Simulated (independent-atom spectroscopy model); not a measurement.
## Cs₂SmCuCl₆: ion backscattering

Material: Cs₂SmCuCl₆, density 3.971 g/cm³ (from a DFT-relaxed cell). Calculated for a thin film: kinematic factor at the mean atomic weight, Rutherford cross section in the laboratory frame with L'Ecuyer screening, area = atoms × cross section. Energy loss, isotope splitting and nuclear resonances are left out, resolution is ideal, and atoms about as light as the ion give no peak.

Conditions: 2.3 MeV ⁴He ions, scattering angle 160°.

```csv
energy (keV),assignment,relative intensity,kinematic factor,cross section (b/sr)
1481,Cl,28.2,0.6441,0.293
1801,Cu,13.9,0.7830,0.866
2046,Cs,100.0,0.8897,3.12
2074,Sm,63.5,0.9019,3.96
```

Task: How do the shares of the listed intensity compare with the atomic fractions?

Result: Cs: 48.6 % of the intensity, 20.0 % of the atoms; Sm: 30.9 % of the intensity, 10.0 % of the atoms; Cl: 13.7 % of the intensity, 60.0 % of the atoms; Cu: 6.8 % of the intensity, 10.0 % of the atoms. The Rutherford cross section grows roughly as Z².
